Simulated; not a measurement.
Hf$_{2}$Ir: relaxation

Run with:

```bash
dft run input.yaml --threads 2 --pin off --max-ram 2560MiB --backend cpu --events-out ev --progress --plain --runs-dir out
```

The input file (plane waves):

```yaml
crystal:
  lattice:
    - [0.0, 2.980789, 2.980789]
    - [2.980789, 0.0, 2.980789]
    - [2.980789, 2.980789, 0.0]
  atoms:
    - { symbol: Ir, position: [0.0, 0.0, 0.0] }
    - { symbol: Hf, position: [0.25, 0.25, 0.25] }
    - { symbol: Hf, position: [0.75, 0.75, 0.75] }
  symmetry: { tolerance: 0.0003 }
kpoints:
  mp_grid: { grid: [10, 10, 10], shift: [0, 0, 0] }
magnetization:
  spin_polarized: false
scf:
  occupations: { method: fermi_dirac, width: 0.0607 }
  lower_state_search: "off"
hamiltonian:
  pseudopotentials: { kind: paw }
  xc: r2scan
basis:
  ecutwfc: 500
  fft_grid_basis: typed
relax:
  max_steps: 80
  cell: { p_target: 20.0 }
output:
  forces: true
  stress: true
  eigenvalues: true
  bader: true
  populations: true
  elf: true
  write_potential: true
  volumetric_format: npy
  dos:
    e_range: [-12, 8]
    de: 0.05
    projected: { site_lists: { Hf: [Hf], Ir: [Ir] } }
checkpoint:
  read: saved_state
```

Origin of the cell: a known structure type with other elements, at an estimated volume, so it need not be a known compound.

The saved state is a converged single point of the same cell.

Steps («new basis» is an SCF on plane waves selected anew at the same cell):

| step | ΔH (meV/atom) | max force component (eV/Å) | P (GPa) | volume (Å³) | SCF iterations | step was |
| --- | --- | --- | --- | --- | --- | --- |
| 1 | 0.0 | 0.000 | 47.46 | 52.97 | 6 | accepted |
| 2 | -124.1 | 0.000 | 11.09 | 61.10 | 8 | accepted |
| 3 | -148.0 | 0.000 | 18.85 | 58.89 | 6 | accepted |
| 4 | -148.4 | 0.000 | 20.06 | 58.57 | 6 | accepted |
| 5 | -148.4 | 0.000 | 20.00 | 58.59 | 3 | accepted |
| 6 | -149.1 | 0.000 | 20.01 | 58.59 | 7 | new basis |

Before:

Space group Fm-3m (No. 225); the run's cell has a = 4.215 Å, b = 4.215 Å, c = 4.215 Å, α = 60.00°, β = 60.00°, γ = 60.00°. Shortest distances: Hf–Ir 2.58 Å, Hf–Hf 2.98 Å.

The relaxed structure.

Space group Fm-3m (No. 225); the run's cell has a = 4.360 Å, b = 4.360 Å, c = 4.360 Å, α = 60.00°, β = 60.00°, γ = 60.00°. Shortest distances: Hf–Ir 2.67 Å, Hf–Hf 3.08 Å.

```xyz
3
Lattice="0.0000 3.0827 3.0827 3.0827 0.0000 3.0827 3.0827 3.0827 0.0000" Properties=species:S:1:pos:R:3 pbc="T T T"
Ir    0.0000    0.0000    0.0000
Hf    1.5413    1.5413    1.5413
Hf    4.6240    4.6240    4.6240
```

* Enthalpy lowered by: 149.1 meV/atom
* Volume change: 10.61 %
* Final pressure: 20.01 GPa
* Relaxation steps listed: 6

Caveats: no moments, though an odd count or open d shells may carry them; no spin-orbit coupling, though heavy elements are present; the relaxation held the start's symmetry, so the end may be a saddle point.

It ran for 78 s of wall time on 2 CPU thread(s) of a shared host, from a saved density.
